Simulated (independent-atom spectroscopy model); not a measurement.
**X-ray reflectivity of Fe / CaF₂ / La₂O₃ / Si₃N₄ / SiC**

Model calculation of the specular X-ray reflectivity by Parratt recursion with Névot-Croce roughness and Henke factors; no beam divergence or background; θ is the grazing angle of incidence, not 2θ. Photon energy 8047.8 eV; layers from the top.

```
layer  density (g/cm³)  thickness (nm)  roughness of its top (nm)
   Fe             7.38            1.66                       0.55
 CaF₂             2.85             1.7                       0.55
La₂O₃             5.55            4.07                       0.57
Si₃N₄                3            12.4                       0.53
  SiC             3.21       substrate                       0.58
```

(θ (°), log₁₀ R): (0.100, -0.04), (0.150, -0.06), (0.200, -0.09), (0.250, -0.18), (0.300, -0.59), (0.350, -0.83), (0.400, -1.15), (0.450, -1.47), (0.500, -1.79), (0.550, -2.22), (0.600, -2.71), (0.650, -2.77), (0.700, -2.63), (0.750, -2.55), (0.800, -2.51), (0.850, -2.48), (0.900, -2.50), (0.950, -2.59), (1.000, -2.71), (1.050, -2.83), (1.100, -2.94), (1.150, -3.07), (1.200, -3.20), (1.250, -3.30), (1.300, -3.34), (1.350, -3.36), (1.400, -3.42), (1.450, -3.49), (1.500, -3.56), (1.550, -3.65), (1.600, -3.77), (1.650, -3.93), (1.700, -4.13), (1.750, -4.34), (1.800, -4.55), (1.850, -4.78), (1.900, -5.01), (1.950, -5.15), (2.000, -5.18), (2.050, -5.22), (2.100, -5.31), (2.150, -5.42), (2.200, -5.55), (2.250, -5.72), (2.300, -5.98), (2.350, -6.37), (2.400, -6.76), (2.450, -6.86), (2.500, -6.78), (2.550, -6.66), (2.600, -6.56), (2.650, -6.52), (2.700, -6.58), (2.750, -6.72), (2.800, -6.93), (2.850, -7.17), (2.900, -7.49), (2.950, -7.97), (3.000, -8.40), (3.050, -8.05)

The reflectivity stays below one half from 0.3° on. Away from its ends the grid shows 3 minima deeper than 0.02 in log₁₀ R, and log₁₀ R is -8.1 at 3.05°.
